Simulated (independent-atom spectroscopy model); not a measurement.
**X-ray reflectivity of ZnO / CdTe / Bi₂Se₃ / Ag / InP**

Simulated: specular X-ray reflectivity by Parratt recursion with Névot-Croce roughness and Henke factors; no beam divergence or background; θ is the grazing angle of incidence, not 2θ. Photon energy 17479.3 eV; layers from the top.

```tsv
layer	density (g/cm³)	thickness (nm)	roughness of its top (nm)
ZnO	5.53	17.9	0.39
CdTe	5.52	1.93	0.11
Bi₂Se₃	6.77	13.5	0.11
Ag	10.06	10.9	0.5
InP	4.81	substrate	0.41
```

(θ (°), log₁₀ R): (0.060, -0.01), (0.070, -0.02), (0.080, -0.02), (0.090, -0.02), (0.100, -0.03), (0.110, -0.04), (0.120, -0.04), (0.130, -0.06), (0.140, -0.08), (0.150, -0.16), (0.160, -0.76), (0.170, -0.51), (0.180, -1.06), (0.190, -0.92), (0.200, -0.59), (0.210, -1.12), (0.220, -1.43), (0.230, -1.00), (0.240, -1.28), (0.250, -2.49), (0.260, -1.95), (0.270, -1.93), (0.280, -2.52), (0.290, -2.08), (0.300, -1.92), (0.310, -2.46), (0.320, -3.03), (0.330, -1.95), (0.340, -1.77), (0.350, -2.00), (0.360, -2.88), (0.370, -3.07), (0.380, -2.42), (0.390, -2.51), (0.400, -3.20), (0.410, -3.28), (0.420, -2.76), (0.430, -2.83), (0.440, -3.21), (0.450, -2.96), (0.460, -2.67), (0.470, -2.77), (0.480, -3.40), (0.490, -3.55), (0.500, -2.85), (0.510, -2.73), (0.520, -3.01), (0.530, -4.12), (0.540, -3.59), (0.550, -3.05), (0.560, -3.05), (0.570, -3.46), (0.580, -4.61), (0.590, -4.04), (0.600, -3.87), (0.610, -4.28), (0.620, -3.80), (0.630, -3.32), (0.640, -3.22), (0.650, -3.48)

The reflectivity stays below one half from 0.16° on. Away from its ends the grid shows 13 minima deeper than 0.02 in log₁₀ R, and log₁₀ R is -3.5 at 0.65°.
